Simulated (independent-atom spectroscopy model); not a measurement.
Simulated ion backscattering from a thin film (Rutherford cross sections with L'Ecuyer screening, mean atomic weights, no energy loss or resonances); ideal resolution, and atoms about as light as the ion give no peak. Conditions: 1 MeV ⁴He ions, scattering angle 160°.

Q: Which composition gives this spectrum?

| energy (keV) | relative intensity |
| --- | --- |
| 371 | 3.2 |
| 834 | 12.7 |
| 919 | 100.0 |

In this model the signal per atom, relative to the largest, is 0.0107 for the peak at 371, 0.254 for the peak at 834, 1.00 for the peak at 919.

A. Rb₂W₂O₇
B. RbW₃O₉
C. RbW₆O₁₈
D. RbW₂O₆

A: D. Assignments: 371 O, 834 Rb, 919 W. Intensity over signal per atom gives O 3.2/0.0107 ≈ 300, Rb 12.7/0.254 ≈ 50, W 100.0/1.00 ≈ 100, in the ratio 6 : 1 : 2.
